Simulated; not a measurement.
GaAs:
```cif
data_As4Ga4
_chemical_formula_sum 'Ga4 As4'
_space_group_name_H-M_alt 'F-43m'
_space_group_IT_number 216
_space_group_name_Hall 'F -4 2 3'
_cell_length_a 5.65926
_cell_length_b 5.65926
_cell_length_c 5.65926
_cell_angle_alpha 90.000
_cell_angle_beta 90.000
_cell_angle_gamma 90.000
loop_
_atom_site_label
_atom_site_type_symbol
_atom_site_symmetry_multiplicity
_atom_site_Wyckoff_symbol
_atom_site_fract_x
_atom_site_fract_y
_atom_site_fract_z
_atom_site_occupancy
Ga1 Ga 4 a 0.00000 0.00000 0.00000 1
As1 As 4 c 0.25000 0.25000 0.25000 1
```
(The calculation used a cell of 2 atoms; values per cell refer to that cell.)

Relaxed with PBEsol. Independent-particle spectrum: no excitons, no local fields, no scissors shift; 0.1 eV broadening; ε₁ of the summed bands alone.

Task: Tabulate the dielectric function from PBEsol in a plane-wave PAW code.

Result: 

| E (eV) | ε₁ xx | ε₂ xx |
|---|---|---|
| 0.0 | 14.85 | 0.00 |
| 0.3 | 15.25 | 0.02 |
| 0.6 | 15.73 | 1.23 |
| 0.9 | 15.72 | 1.66 |
| 1.2 | 16.36 | 2.02 |
| 1.5 | 17.75 | 2.58 |
| 1.8 | 20.85 | 3.94 |
| 2.1 | 23.00 | 16.31 |
| 2.4 | 12.39 | 15.35 |
| 2.7 | 10.34 | 12.68 |
| 3.0 | 10.46 | 11.05 |
| 3.3 | 12.34 | 10.41 |
| 3.6 | 17.52 | 14.37 |
| 3.9 | 15.53 | 22.36 |
| 4.2 | -4.39 | 38.16 |
| 4.5 | -9.41 | 17.19 |
| 4.8 | -6.49 | 12.63 |
| 5.1 | -5.94 | 10.25 |
| 5.4 | -3.57 | 9.09 |
| 5.7 | -6.50 | 11.76 |
| 6.0 | -6.64 | 7.43 |
| 6.3 | -5.97 | 5.98 |
| 6.6 | -5.49 | 4.86 |
| 6.9 | -4.93 | 3.95 |
| 7.2 | -4.35 | 3.27 |
| 7.5 | -3.81 | 2.81 |
| 7.8 | -3.35 | 2.47 |
| 8.1 | -2.88 | 2.21 |
| 8.4 | -2.37 | 2.31 |
| 8.7 | -2.75 | 2.23 |
| 9.0 | -2.57 | 1.81 |
| 9.3 | -2.32 | 1.53 |
| 9.6 | -2.10 | 1.36 |
| 9.9 | -1.92 | 1.20 |
| 10.2 | -1.73 | 1.10 |
| 10.5 | -1.59 | 1.00 |
| 10.8 | -1.49 | 0.92 |
| 11.1 | -1.35 | 0.77 |
| 11.4 | -1.23 | 0.68 |
| 11.7 | -1.07 | 0.58 |
| 12.0 | -0.93 | 0.55 |

Task: From ε at 0.7 eV (xx: 15.64 + 1.43i), find n, k, the normal reflectivity and the absorption coefficient.

Result: n = 3.96, k = 0.181, R = 36 %, α = 2kE/ħc = 13000 cm⁻¹.

With all bands, ε∞ without local fields is 14.9. DFPT, with local fields, gives 14.2.

The cell was relaxed with PBEsol under the symmetry of its start. Spin–orbit coupling is left out wherever it is not named.

Potentials: the earlier of the program's two PAW sets. The files were generated under PBE; for other functionals the program regenerates the frozen cores, and for LDA and PBEsol the local potential too.
